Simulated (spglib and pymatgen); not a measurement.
**HfB2: one structure**

The cell below is in an arbitrary setting: basis, origin, orientation and order of atoms are not standard.

```cif
data_B4Hf2
_chemical_formula_sum 'B4 Hf2'
_space_group_name_H-M_alt 'P 1'
_space_group_IT_number 1
_cell_length_a 4.68173
_cell_length_b 6.44561
_cell_length_c 4.68173
_cell_angle_alpha 94.972
_cell_angle_beta 140.908
_cell_angle_gamma 113.649
loop_
_space_group_symop_operation_xyz
  'x, y, z'
loop_
_atom_site_label
_atom_site_type_symbol
_atom_site_fract_x
_atom_site_fract_y
_atom_site_fract_z
_atom_site_occupancy
B1 B 0.66846 0.96620 0.72377 1
B2 B 0.16846 0.46620 0.72377 1
B3 B 0.33512 0.29953 0.05710 1
B4 B 0.83512 0.79953 0.05710 1
Hf1 Hf 0.25179 0.88286 0.89043 1
Hf2 Hf 0.75179 0.38286 0.89043 1
```

Find the space group, the conventional cell and the occupied Wyckoff positions.

Hexagonal, point group 6/mmm, Pearson symbol hP3; the primitive cell holds 3 atoms. Sites, in one of the equivalent choices of origin:

Space group P6/mmm (No. 191); a = b = 3.1327 Å, c = 3.4792 Å, α = β = 90.00°, γ = 120.00°

| atom | site | symmetry | x | y | z |
|---|---|---|---|---|---|
| Hf | 1a | 6/mmm | 0.0000 | 0.0000 | 0.0000 |
| B | 2d | -6m2 | 0.3333 | 0.6667 | 0.5000 |

Coordinates from mp-1994 of the Materials Project (computed, not measured). Analysis: spglib and pymatgen, 0.01 Å.
